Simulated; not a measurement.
BaSr₄:
```
CELL_PARAMETERS angstrom
      2.17706     1.25693    17.80120
     -2.17706     1.25693    17.80120
      0.00000    -2.51385    17.80120
ATOMIC_POSITIONS crystal
  Ba 0.00000 0.00000 0.00000
  Sr 0.59818 0.59818 0.59818
  Sr 0.40182 0.40182 0.40182
  Sr 0.19945 0.19945 0.19945
  Sr 0.80055 0.80055 0.80055
```

Relaxed with r²SCAN. Special points in fractions of this cell's reciprocal vectors: Γ (0.000, 0.000, 0.000); T (0.500, 0.500, 0.500); H2 (0.830, 0.170, 0.500); H0 (0.500, -0.170, 0.170); L (0.500, 0.000, 0.000); S0 (0.335, -0.335, 0.000); S2 (0.665, 0.000, 0.335); F (0.500, 0.000, 0.500).

### Question
List the band energies nearest the Fermi level at these points for DFT-r²SCAN with PAW potentials.

### Answer
In eV from the Fermi level; about four levels below and three above (degenerate sets whole), none deeper than 8.9 eV; points with the same levels are listed once.

```json
[
 {"k": "Γ", "below": "-3.08 -2.84 -1.47 -1.43", "above": "0.32 0.59 1.51"},
 {"k": "T", "below": "-3.36 -2.32 -2.15 -0.99", "above": "0.11 0.88 1.17"},
 {"k": "H2", "below": "-0.21 -0.16 -0.13 -0.05", "above": "0.01 0.03 0.23"},
 {"k": "L", "below": "-0.79 -0.71 -0.54 -0.02", "above": "0.03 0.41 0.48"},
 {"k": "S0", "below": "-0.16 -0.14 -0.05 0.00", "above": "0.06 0.19 0.30"},
 {"k": "F", "below": "-0.73 -0.62 -0.61 -0.11", "above": "0.20 0.28 0.54"}
]
```

Space group R-3m. The first step of the workflow began from a Materials Project structure, measured or hypothetical; the Crystallography Open Database copy checked does not list it. With Ba and Sr taken as one species the cell has the higher symmetry Fm-3m, so it may be an ordered model of a mixed-site phase. Its standing as an ambient phase is unchecked. The cell was relaxed with r²SCAN under the symmetry of its start; its stability against distortions is not shown here. Spin–orbit coupling is left out wherever it is not named.

Potentials: the later of the program's two PAW sets.
